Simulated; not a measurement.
**TlS: balancing the decomposition**

These are results of DFT PBE, scalar-relativistic, plane waves, PAW, not measurements. Settings: cutoff 420 eV, Γ-centred meshes spaced at most about 0.3 Å⁻¹, and about 0.25 Å⁻¹ or finer for metals (2π included), Gaussian smearing. No spin polarisation.

The zero of energy is the elements' standard structures at the same level; no fitted shifts are applied.

These are static total energies at zero pressure. No dispersion correction is applied, so the spacing and binding between layers, chains or molecules are poorly described (TlS P6/mmm, Tl2S R3). Spin–orbit coupling, which can matter for Tl, is left out. In TlS P6/mmm an odd number of electrons in the primitive cell allows no gap without spin; a larger cell or a magnetic state could open one. The reference form of S is held partly by dispersion forces, which this level lacks.

A trial structure of TlS (reached from: random cell; relaxed: space group P6/mmm (No. 191), a = 6.369 Å, c = 4.992 Å) has a formation energy of 0.277 eV/atom. At its composition the lowest mixture among the elements and 4 reference phases computed alike (others may be missing) consists of these:

```csv
phase,source,ΔE_f (eV/atom)
S (solid),element,-0.001
Tl2S (R3),Materials Project,-0.353
```

The lowest database cell of S (-0.001) lies slightly below the reference, hence the non-zero entry.

Task: Write the balanced decomposition and find its energy per atom, per formula unit and per mole of formula units.

Result: Balancing Tl and S gives 2 TlS → S + Tl2S. The left side holds 4 atoms, and the products take 1/4 (S) and 3/4 (Tl2S) of them. The mixture therefore lies at 1/4 × (-0.001) + 3/4 × (-0.353) = -0.265 eV/atom. The reaction energy is -0.265 − (0.277) = -0.542 eV/atom. Times 2 atoms that is -1.084 eV per TlS, and times 96.485 it is -105 kJ per mole of TlS. Decomposition is downhill, so the trial structure is unstable against this mixture.
